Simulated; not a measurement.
PaCl₂ in the MoSi2-type structure

Level of theory: DFT, PBE, scalar-relativistic, collinear spin; plane waves to 420 eV with PAW datasets, 14×14×14 k-mesh, Gaussian smearing of 0.05 eV; PAW files: the program's generated set soft_2.

```cif
data_structure
_symmetry_space_group_name_H-M 'P 1'
_symmetry_Int_Tables_number 1
_cell_length_a 7.4494
_cell_length_b 7.4494
_cell_length_c 7.4494
_cell_angle_alpha 153.299
_cell_angle_beta 153.299
_cell_angle_gamma 38.120
_cell_volume 83.34
loop_
_atom_site_label
_atom_site_type_symbol
_atom_site_fract_x
_atom_site_fract_y
_atom_site_fract_z
_atom_site_occupancy
Pa1 Pa 0.00000 0.00000 0.00000 1
Cl1 Cl 0.38336 0.38336 0.00000 1
Cl2 Cl 0.61664 0.61664 0.00000 1
```

The cell came from substitution into a structure type; whether the compound takes it is for experiment to say.

Magnetic state: ferromagnetic, site spin moments Pa 1.37 μB.

Path: Γ–X–P–N–Γ–M–S | S0–Γ | X–R | G–M, with Γ = (0.000, 0.000, 0.000), X = (0.000, 0.000, 0.500), P = (0.250, 0.250, 0.250), N = (0.000, 0.500, 0.000), M = (0.500, 0.500, -0.500), S = (0.265, 0.735, -0.265), S0 = (-0.265, 0.265, 0.265), R = (-0.030, 0.030, 0.500), G = (0.500, 0.500, -0.030) in reciprocal vectors of the calculation's cell.

**Question.** Is it a metal or an insulator, and if it has a gap, where are the band edges on this path?

**Answer.** A metal: bands cross the Fermi level.

Levels between -3 and 5 eV from the Fermi level at the path's named points:
| point | spin | below E_F (eV) | above E_F (eV) |
| --- | --- | --- | --- |
| Γ | up | -2.67 -0.47 | 0.08 0.19 0.19 0.45 0.70 0.88 0.99 0.99 4.51 4.61 4.61 4.65 |
| Γ | down | -1.91 | 0.04 0.66 0.91 0.91 1.06 1.17 1.20 2.06 2.06 4.86 4.87 |
| X | up | -0.08 -0.08 | 0.35 0.76 0.76 0.80 0.99 1.09 2.77 2.82 3.18 4.71 |
| X | down |  | 0.81 1.04 1.04 1.29 1.43 1.43 1.59 1.70 3.10 3.12 3.51 4.92 |
| P | up | -0.08 -0.08 | 0.36 0.76 0.76 0.80 0.99 1.09 2.72 2.99 2.99 4.80 |
| P | down |  | 0.83 1.04 1.04 1.28 1.43 1.43 1.60 1.70 3.04 3.29 3.29 |
| N | up | -1.46 -0.26 -0.12 | 0.14 0.40 0.92 0.94 1.20 1.28 2.42 2.80 3.82 4.98 |
| N | down | -0.74 | 0.46 0.64 0.86 1.38 1.49 1.52 1.61 2.01 2.83 3.15 4.36 |
| M | up | -2.68 -0.47 | 0.01 0.18 0.18 0.45 0.69 0.98 0.98 1.87 3.31 4.51 4.65 4.65 |
| M | down | -1.91 | 0.05 0.55 0.90 0.90 1.06 1.16 2.05 2.05 2.34 3.41 4.87 |
| S and S0 | up | -1.47 -0.26 -0.11 | 0.13 0.40 0.90 0.93 1.19 1.30 2.44 2.81 3.78 |
| S and S0 | down | -0.75 | 0.48 0.62 0.86 1.37 1.44 1.51 1.66 2.01 2.85 3.16 4.32 |
| R and G | up | -0.10 -0.09 | 0.41 0.75 0.76 0.79 0.98 1.08 2.77 2.79 3.19 4.81 |
| R and G | down |  | 0.83 1.04 1.06 1.27 1.42 1.43 1.58 1.68 3.09 3.10 3.53 |

Semilocal functionals without a Hubbard U often give a metal, as here, for f-electron compounds that are insulators. Scalar-relativistic only: spin–orbit splittings of the heavy atoms' levels are missing. Site moments are of spin, integrated over atomic spheres. The structure is built of weakly bound layers, and this functional has no dispersion term, so their spacing and all that hangs on it (volume, the soft elastic constants, low modes, dielectric constants) are poorly given. Only parallel moments were tried, so the real magnetic order may be another.

Run time: the run behind this (3 atoms in its input, 2 SCF iterations) needed 3.2 min on 2 threads (processor not recorded). The program was a development build.
